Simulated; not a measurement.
**Structure search: one ScInNi₄ candidate**

Level of theory: DFT PBE, scalar-relativistic, plane waves, PAW. Cutoff 420 eV, Gaussian smearing, Γ-centred meshes. Cell and atoms relax first on a coarse mesh and then on a finer one. In between, the cell is made exact in the group found at 0.06 Å. In metals the finer mesh still leaves noise of several meV/atom or more. The steps can't lower the symmetry of their start. Collinear spin, starting moments Ni 2.0 (×4) μB; they died out on the coarse mesh, so the last step has no spin.

Recipe of this trial structure of ScInNi₄: random cell by space group and Wyckoff sites (P6/mmm, No. 191). The dimensions are guesses.

```cif
data_structure
_symmetry_space_group_name_H-M 'P 1'
_symmetry_Int_Tables_number 1
_cell_length_a 3.7376
_cell_length_b 3.7376
_cell_length_c 8.3812
_cell_angle_alpha 90.000
_cell_angle_beta 90.000
_cell_angle_gamma 120.000
_cell_volume 101.40
loop_
_atom_site_label
_atom_site_type_symbol
_atom_site_fract_x
_atom_site_fract_y
_atom_site_fract_z
_atom_site_occupancy
Sc1 Sc 0.00000 0.00000 0.50000 1
In1 In 0.00000 0.00000 0.00000 1
Ni1 Ni 0.33333 0.66667 0.50000 1
Ni2 Ni 0.66667 0.33333 0.50000 1
Ni3 Ni 0.00000 0.00000 0.77116 1
Ni4 Ni 0.00000 0.00000 0.22884 1
```

Energies over the elements count from the elements' standard structures at the same level, with no fitted energy shifts.

Task: What does it relax into?

Result: The symmetry stays P6/mmm (No. 191). The volume per atom grows by 48.0 %, from 16.9 to 25.0 Å³. The shortest distance goes from 1.92 Å (In–Ni) to 2.23 Å (Sc–Ni). The energy falls by about 1.3 eV/atom (the start's value is from the coarse mesh). Conventional cell: a = 4.280 Å, c = 9.458 Å. Sc is surrounded by 2 Ni at 2.23 Å and 6 Ni at 2.47 Å; In is surrounded by 2 Ni at 2.50 Å; around Ni on a site of symmetry -6m2 lie 3 Sc at 2.47 Å and 3 Ni at 2.47 Å; around Ni on a site of symmetry 6mm lie 1 Sc at 2.23 Å and 1 In at 2.50 Å.

```cif
data_structure
_symmetry_space_group_name_H-M 'P6/mmm'
_symmetry_Int_Tables_number 191
_cell_length_a 4.2797
_cell_length_b 4.2797
_cell_length_c 9.4583
_cell_angle_alpha 90.000
_cell_angle_beta 90.000
_cell_angle_gamma 120.000
_cell_volume 150.02
loop_
_atom_site_label
_atom_site_type_symbol
_atom_site_symmetry_multiplicity
_atom_site_Wyckoff_symbol
_atom_site_fract_x
_atom_site_fract_y
_atom_site_fract_z
_atom_site_occupancy
Sc1 Sc 1 b 0.00000 0.00000 0.50000 1
In1 In 1 a 0.00000 0.00000 0.00000 1
Ni1 Ni 2 d 0.33333 0.66667 0.50000 1
Ni2 Ni 2 e 0.00000 0.00000 0.73598 1
```

Task: Give its energy and gap.

Result: The energy over the elements is +1.12 eV/atom and the gap on the 12×12×4 mesh of the 6-atom cell is 0 eV (a metal).

The separate elements lie lower, so it is unstable against them.

The last run used Gaussian smearing of 0.10 eV. Trial moments died out on the coarse mesh, so the last step has no spin; another magnetic start might hold. A structure relaxed within its symmetry needn't be a true minimum. Another cell of ScInNi4 relaxed alike, in F-43m (a Materials Project cell), lies 1.53 eV/atom lower, so this cell isn't the stable form at this level.

Wall-clock times with 6 atoms in the input, where recorded: PBE single point, 23 s; PBE cell relaxation (3 runs), 74 s to 3.9 min each. They ran on one thread of Arm Neoverse V2. Launch command: `dft run input.yaml --threads 1 --pin off --max-ram 2560MiB --backend cpu --events-out ev --progress --plain --runs-dir out`. This isn't a like-for-like benchmark. The hosts were shared, so the times are rough. The program was a development build.
